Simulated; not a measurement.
Cr₂OSeTe:
```xyz
5
Lattice="3.9265 0.0000 0.0000 0.0000 3.9265 0.0000 0.0000 0.0000 33.0000" Properties=species:S:1:pos:R:3 pbc="T T F"
O      0.0000     0.0000    16.2095
Cr     1.9632     0.0000    16.3653
Cr     0.0000     1.9632    16.3653
Te     1.9632     1.9632    18.2884
Se     1.9632     1.9632    14.7116
```
The run is spin-polarised; directions of the spins, atom by atom: 0 ↑ ↓ 0 0.
The layer is periodic in x and y and isolated along z.

Relaxed with PBE. Special points in fractions of this cell's reciprocal vectors: M (0.500, 0.500, 0.000); Γ (0.000, 0.000, 0.000); X (0.000, 0.500, 0.000).

Problem. List the band energies nearest the Fermi level at these points for DFT-PBE with PAW potentials.

Solution. In eV from the Fermi level; about four levels below and three above (degenerate sets whole), none deeper than 8.9 eV; points with the same levels are listed once.

```
k                      below           above
---  -----------------------  --------------
M ↑  -2.79 -1.92 -1.15 -0.46  0.06 1.56 1.67
Γ ↑  -1.20 -1.01 -0.61 -0.04  0.93 1.11 1.82
X ↑  -2.26 -2.25 -1.84 -1.64  0.02 0.49 0.61
X ↓  -1.87 -1.43 -0.67 -0.36  0.86 1.08 1.39
```

Space group P4mm (V2Se2O-type). The layer was typed in or built on a layer type; whether it exists free-standing was not checked. The cell was relaxed with PBE under the symmetry of its start, as lowered by the spin order; its stability against distortions is not shown here. Spin order of the final state: antiferromagnetic, chosen from 3 collinear starts compared on coarse meshes (ties went to the first, and starts can fall back to one state), not a proven ground state. No Hubbard U is applied. The compound may be a true metal, but semilocal functionals without U, or a wrong spin order, can also close a gap. Point labels and valley counts follow the cell and symmetry of the run, lower than the named group. Spin–orbit coupling is left out wherever it is not named.

Potentials: the later of the program's two PAW sets.
